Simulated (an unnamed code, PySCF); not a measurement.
# What different calculations give for ClI (SMILES ClI)

**Molecular properties.** Dipole moment: 1.28 D (CAM-B3LYP/def2-TZVPD, PySCF) [1]. Dipole moment: 1.37 D (HF/def2-TZVPD, PySCF) [1]. Dipole moment: 1.12 D (PBE/def2-TZVPD, PySCF) [1]. Dipole moment: 1.34 D (ωB97X/def2-TZVPD, PySCF) [1]. Highest occupied level: -9.18 eV (CAM-B3LYP/def2-TZVPD, PySCF) [1]. Highest occupied level: -10.60 eV (HF/def2-TZVPD, PySCF) [1]. Highest occupied level: -6.68 eV (PBE/def2-TZVPD, PySCF) [1]. Highest occupied level: -10.15 eV (ωB97X/def2-TZVPD, PySCF) [1]. Mean static polarisability: 49.7 bohr³ (CAM-B3LYP/def2-TZVPD, PySCF) [1]. Mean static polarisability: 48.7 bohr³ (HF/def2-TZVPD, PySCF) [1]. Mean static polarisability: 51.1 bohr³ (PBE/def2-TZVPD, PySCF) [1]. Mean static polarisability: 49.8 bohr³ (ωB97X/def2-TZVPD, PySCF) [1]. Orbital gap: 6.58 eV (CAM-B3LYP/def2-TZVPD, PySCF) [1]. Orbital gap: 10.29 eV (HF/def2-TZVPD, PySCF) [1]. Orbital gap: 2.13 eV (PBE/def2-TZVPD, PySCF) [1]. Orbital gap: 8.62 eV (ωB97X/def2-TZVPD, PySCF) [1]. Atomisation energy: 56.0 kcal/mol (CCSD(T)/CBS(def2-TZVPP,def2-QZVPP) + [CCSDT(Q) - CCSD(T)]/def2-TZVPP + [CCSDTQ - CCSDT(Q)]/def2-SVP, the unnamed code) [2]. Atomisation energy De: 232.9 kJ/mol (CCSD(T)/CBS(def2-TZVPPD,def2-QZVPPD), the unnamed code) [3]. Vertical electron affinity (to the doublet; negative means unbound): 1.54 eV (CCSD(T)/CBS(def2-TZVPPD,def2-QZVPPD), the unnamed code) [3]. Vertical ionisation energy (to the doublet): 10.45 eV (CCSD(T)/CBS(def2-TZVPPD,def2-QZVPPD), the unnamed code) [3].

[1] gas phase, geometry B3LYP-D3(BJ)/def2-TZVP. [2] electronic, to ground-state atoms. No spin-orbit coupling. [3] geometry B3LYP-D3(BJ)/def2-TZVP (unnamed code). Frozen core, no spin-orbit coupling.

Levels differ between rows, so values are not all on one footing.
